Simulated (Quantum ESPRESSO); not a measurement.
# Band energies of BiTeI

```
BiTeI
1.0
    4.39569     0.00000     0.00000
   -2.19784     3.80678     0.00000
    0.00000     0.00000     7.22272
Te I Bi
1 1 1
Direct
  0.66667   0.33333   0.68688
  0.33333   0.66667   0.21109
  0.00000   0.00000   0.92134
```

LDA (pw.x of Quantum ESPRESSO, ONCV potentials, scalar-relativistic); path ΓMKΓALHA,LM,KH; energies in eV from the valence-band maximum.

```csv
k (1/Å),point,band 15,band 16,band 17,band 18,band 19,band 20,band 21,band 22
0.00,Γ,-1.17,-1.17,-0.70,-0.66,-0.66,1.51,2.11,2.11
0.35,,-2.18,-1.84,-0.81,-0.58,-0.25,1.68,2.49,2.66
0.71,,-2.89,-2.42,-1.77,-0.73,-0.51,1.74,2.73,3.69
0.83,M,-2.90,-2.46,-1.90,-0.75,-0.51,1.72,2.74,3.79
1.06,,-3.01,-2.69,-1.74,-1.44,-0.66,2.65,2.97,3.78
1.30,K,-3.06,-2.92,-1.80,-1.64,-1.04,3.26,3.60,3.72
1.41,,-3.17,-2.74,-1.88,-1.52,-0.97,3.18,3.51,3.64
1.73,,-3.06,-1.91,-1.54,-0.80,-0.47,2.48,2.75,2.92
2.04,,-1.79,-1.30,-0.81,-0.58,-0.22,1.81,1.99,2.33
2.25,Γ,-1.17,-1.17,-0.70,-0.66,-0.66,1.51,2.11,2.11
2.36,,-1.18,-1.18,-0.64,-0.64,-0.59,1.46,2.08,2.08
2.69,A,-1.23,-1.23,-0.53,-0.53,-0.10,1.15,1.94,1.94
3.00,,-2.11,-1.66,-1.46,-0.72,-0.31,1.98,2.49,2.91
3.31,,-2.36,-2.21,-1.37,-1.08,-0.98,2.39,2.80,3.07
3.51,L,-2.40,-2.34,-1.48,-1.05,-1.03,2.42,2.48,3.17
3.63,,-2.75,-2.37,-1.22,-1.06,-0.97,2.48,2.56,3.01
3.99,H,-3.31,-3.29,-0.98,-0.78,-0.46,2.16,2.62,3.07
4.25,,-3.34,-2.62,-1.24,-0.99,-0.32,2.18,2.92,3.03
4.51,,-2.65,-2.01,-1.32,-1.15,-0.17,2.01,2.96,3.10
4.77,,-1.58,-1.49,-1.06,-0.63,0.00,1.53,2.21,2.28
4.94,A,-1.23,-1.23,-0.53,-0.53,-0.10,1.15,1.94,1.94
4.94,L,-2.40,-2.34,-1.48,-1.05,-1.03,2.42,2.48,3.17
5.27,,-2.85,-2.45,-1.79,-0.79,-0.64,1.83,2.80,3.58
5.38,M,-2.90,-2.46,-1.90,-0.75,-0.51,1.72,2.74,3.79
5.38,K,-3.06,-2.92,-1.80,-1.64,-1.04,3.26,3.60,3.72
5.49,,-3.10,-3.00,-1.68,-1.51,-0.96,3.09,3.45,3.63
5.81,H,-3.31,-3.29,-0.98,-0.78,-0.46,2.16,2.62,3.07
```

The LDA gap is indirect, 1.15 eV, from 82 % of the way from H to A to A; the smallest direct gap is 1.25 eV. Another valence extremum on the path lies within 0.02 eV, too close to call.

Spin-orbit coupling is left out; with 6p states at a band edge it can lower the gap by many tenths of an eV, most of a small gap.

Geometry of the Materials Project entry, not relaxed at this level.

The distance between layers or molecules is the database entry's, not relaxed here. Functionals without dispersion can leave it too large, which widens gaps and weakens the response across layers: the numbers belong to this cell.
